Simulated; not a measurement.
KNbO₃ (tetragonal-perovskite type, space group P4mm)

```
KNbO3
1.0
    3.96956     0.00000     0.00000
    0.00000     3.96956     0.00000
    0.00000     0.00000     4.06633
Nb K O
1 1 3
Direct
  0.50000   0.50000   0.44847
  0.00000   0.00000   0.93357
  0.50000   0.50000   0.90587
  0.50000   0.00000   0.40904
  0.00000   0.50000   0.40904
```

The slice is a (0 -1 1) plane (indices of the conventional cell) through the point (0.500, 0.500, 0.906) (fractional), spanned by u = [100] and v = [011] in vectors of this cell: u (3.97 Å) and v (5.68 Å, at 90° to u). It covers one period; positions are fractions (u, v).

All values below come from PBEsol (plane waves to 420 eV, PAW, scalar-relativistic). k mesh 8×8×8. These are valence fields of a PAW run, semicore shells included where kept as valence: close to a nucleus they are smooth pseudo fields. KNbO3 is run without spin polarisation. KNbO3 was relaxed with its symmetry unable to fall. This is a high-temperature form of KNbO3.

Problem. Predict the map of the valence electron density on the slice.

Solution. 
| v \ u | 0.00 | 0.14 | 0.29 | 0.43 | 0.57 | 0.71 | 0.86 |
|---|---|---|---|---|---|---|---|
| 0.90 | 0.4 | -0.1 | -0.9 | -1.4 | -1.4 | -0.9 | -0.1 |
| 0.80 | -0.5 | -0.7 | -1.1 | -1.1 | -1.1 | -1.1 | -0.7 |
| 0.70 | -0.5 | -0.8 | -1.1 | -1.1 | -1.1 | -1.1 | -0.8 |
| 0.60 | 0.4 | -0.1 | -0.9 | -1.4 | -1.4 | -0.9 | -0.1 |
| 0.50 | 0.9 | 0.3 | -0.8 | -1.5 | -1.5 | -0.8 | 0.3 |
| 0.40 | 0.3 | -0.1 | -1.0 | -1.3 | -1.3 | -1.0 | -0.1 |
| 0.30 | -0.7 | -0.9 | -1.2 | -1.0 | -1.0 | -1.2 | -0.9 |
| 0.20 | -0.7 | -0.9 | -1.2 | -1.1 | -1.1 | -1.2 | -0.9 |
| 0.10 | 0.3 | -0.1 | -1.0 | -1.4 | -1.4 | -1.0 | -0.1 |
| 0.00 | 0.9 | 0.3 | -0.8 | -1.5 | -1.5 | -0.8 | 0.3 |

Values: log₁₀ of the valence density in e/Å³. The scale is logarithmic, as a density can span decades between atoms and voids.
